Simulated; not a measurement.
Data sheet: B (DFT)

B:
```
CELL_PARAMETERS angstrom
      0.00000     2.01573     2.01573
      2.01573     0.00000     2.01573
      2.01573     2.01573     0.00000
ATOMIC_POSITIONS crystal
  B  0.00000 0.00000 0.00000
  B  0.25000 0.25000 0.25000
```

Space group Fd-3m (No. 227), diamond; conventional cell a = 4.0315 Å, b = 4.0315 Å, c = 4.0315 Å, α = 90.00°, β = 90.00°, γ = 90.00°.

Method: PBEsol (plane waves, PAW). Structure relaxed to zero pressure with the same functional. Other levels are named where they apply.

Cell and energy:

```json
{
  "volume_per_atom": "8.19 Å³",
  "density": "2.19 g/cm³"
}
```

Electronic structure:

```json
{
  "electronic_character": "metallic (no gap)",
  "Density of states at the Fermi level": "0.43 states/eV per atom (mean over ±0.08 eV)"
}
```

Mechanics:

```json
{
 "Bulk modulus (Birch–Murnaghan fit)": "183 GPa",
 "Pressure derivative B′": "3.5",
 "Elastic constants (relaxed ions, GPa)": "C11 = 113, C12 = 218, C44 = -72.9",
 "mechanical_stability": "unstable (C has a negative eigenvalue)"
}
```

Phonons:

```json
{
  "highest_zone_centre_frequency": "574 cm^-1",
  "zone_centre_stability": "no imaginary mode at Γ"
}
```

The start of the workflow was typed in or built on a structure type; neither database checked (COD, Materials Project) lists it. It is not the phase usual at ambient conditions (space group No. 166). The PBEsol relaxation kept the symmetry of its start. As this level gives no gap, shear constants depend on the k-mesh and smearing (Fermi–Dirac, 0.1 eV here). As this level gives no gap, phonon frequencies hold no LO–TO term and depend on the k-mesh and smearing (Fermi–Dirac, 0.1 eV here).

Potentials: the earlier of the program's two PAW sets. The files were generated under PBE; for other functionals the program regenerates the frozen cores, and for LDA and PBEsol the local potential too.
